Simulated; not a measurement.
**Y3Mg: distorted cells**

All numbers below come from DFT PBEsol, scalar-relativistic, plane waves, PAW.

Settings: cutoff 420 eV, Γ-centred mesh 15×15×4 on the computed 4-atom cell, Gaussian smearing of 0.10 eV; no spin polarisation.

Reference cell:

```
Y Mg
1.0
     3.53643    0.00000    0.00000
    -1.76822    3.06264    0.00000
     0.00000    0.00000   11.47128
Y Mg
3 1
Direct
  0.00000 0.00000 0.50000
  0.33333 0.66667 0.24895
  0.33333 0.66667 0.75105
  0.00000 0.00000 0.00000
```

Each variant moves atoms of this cell by the vectors given, if any (Å), and then applies a symmetric strain (tensor components, Cartesian axes). The reference cell isn't relaxed at this level. Energies are per atom at zero smearing, counted from the lowest variant. Pressure is positive in compression.

1. strain (xx yy zz yz xz xy, %) 2.87 2.87 1.37 0.00 0.00 0.00; moves: Y2 (0.000, 0.000, -0.042); Y3 (0.000, 0.000, 0.042)
2. strain (xx yy zz yz xz xy, %) 4.24 4.24 -1.76 0.00 0.00 0.00; moves: Y2 (0.000, 0.000, 0.085); Y3 (0.000, 0.000, -0.085)
3. strain (xx yy zz yz xz xy, %) 7.97 7.97 -1.03 0.00 0.00 0.00; moves: Y2 (0.000, 0.000, 0.354); Y3 (0.000, 0.000, -0.354)

```
result  ΔE (meV/atom) P (GPa) largest force (eV/Å)
     A          154.1    -3.79                  0.91
     B            0.0    -3.90                  0.12
     C            2.9    -3.36                  0.28
```

Which variant gave which result?

A is 3, B is 1, C is 2.

Cost: 3 timed runs behind this (PBEsol single point; inputs of 4 atoms) took 36 to 41 s of wall time each, on one thread (processor not recorded). Launch command: `dft run input.yaml --threads 1 --pin off --max-ram 1331MiB --backend cpu --events-out ev --progress --plain --runs-dir out`. The program was a development build.
